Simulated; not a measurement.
C in space group Ibam (No. 72; C on 8j, C on 4a) at seven volumes, the unnamed program at the PBE level (PAW), shape and atoms relaxed at each. One row is withheld.

```
V (Å³/atom)  P (GPa)  gap on the k-mesh (eV)
-----------  -------  ----------------------
5.241          41.96                    2.63
5.413          25.88                    2.72
5.586          12.00                    2.81
5.759           0.01                    2.88
5.932         -10.33                    2.94
6.104         -19.24                    3.00
6.277              ?                       ?
```

**Question.** Fit the shown pressures and predict the withheld one.

**Answer.** Third-order Birch–Murnaghan: P = (3/2)B₀(x^(7/2) − x^(5/2))[1 + (3/4)(B′ − 4)(x − 1)] with x = (V₀/V)^(2/3). Least squares on the six rows gives V₀ = 5.759 Å³/atom, B₀ = 370.3 GPa, B′ = 3.90. At V = 6.277, x = 0.9442 and P = -26.96 GPa. The run itself gave -26.90 GPa.

**Question.** Do the same for the gap.

**Answer.** A parabola in y = ln(V/V₀) gives E_g = 2.88 + (2.3)y + (-4)y² eV; at y = 0.0861 that is 3.05 eV. The run gave 3.05 eV.

The start of the workflow was typed in or built on a structure type; neither database checked (COD, Materials Project) lists it. It is not the phase usual at ambient conditions (space group No. 194, 227). The cell was relaxed with PBE under the symmetry of its start; whether a distortion lowers the energy is not shown. The volume moved by 20 % from the start of the relaxation.

Potentials: the later of the program's two PAW sets.
